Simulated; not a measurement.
Given:

PbI2:
```cif
data_I2Pb
_chemical_formula_sum 'Pb1 I2'
_space_group_name_H-M_alt 'P-3m1'
_space_group_IT_number 164
_space_group_name_Hall '-P 3 2"'
_cell_length_a 4.59404
_cell_length_b 4.59404
_cell_length_c 7.12778
_cell_angle_alpha 90.000
_cell_angle_beta 90.000
_cell_angle_gamma 120.000
loop_
_atom_site_label
_atom_site_type_symbol
_atom_site_symmetry_multiplicity
_atom_site_Wyckoff_symbol
_atom_site_fract_x
_atom_site_fract_y
_atom_site_fract_z
_atom_site_occupancy
Pb1 Pb 1 a 0.00000 0.00000 0.00000 1
I1 I 2 d 0.33333 0.66667 0.26242 1
```

This is the r²SCAN+D4-relaxed structure.

Question: All from r²SCAN+D4 in a plane-wave PAW code, unless another level is named. Give the Bader charges.

Answer: Pb +1.01, I -0.50 e.

Question: Give the static dielectric constant ε0 (ions relaxed, cell fixed).

Answer: 23.3 (xx = yy), 5.32 (zz).

Question: Give the Born charges (a third of the trace).

Answer: Pb +3.33, I -1.67 e.

Symmetry was held in the r²SCAN+D4 relaxation; of distortions, only those at the zone centre were tested. Spin–orbit coupling is left out wherever it is not named.

Potentials: the later of the program's two PAW sets.
